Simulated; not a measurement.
### Question
HgF2 (fluorite, space group No. 225) is relaxed with PBE (plane waves, PAW). What lattice parameters of the conventional cell result?

### Answer
a = 5.644 Å.

### Question
Is it a metal or does it have a gap at this level?

### Answer
A gap of 0.93 eV, direct.

Space group Fm-3m (fluorite). The first step of the workflow began from a Materials Project structure, measured or hypothetical; the Crystallography Open Database files this formula in space group No. 225, but the cells were not matched. Its standing as an ambient phase is unchecked. Symmetry was held in the PBE relaxation; its stability against distortions is not shown here. Scalar-relativistic: spin–orbit coupling is off unless named, which matters more the heavier the elements.

Potentials: the later of the program's two PAW sets.
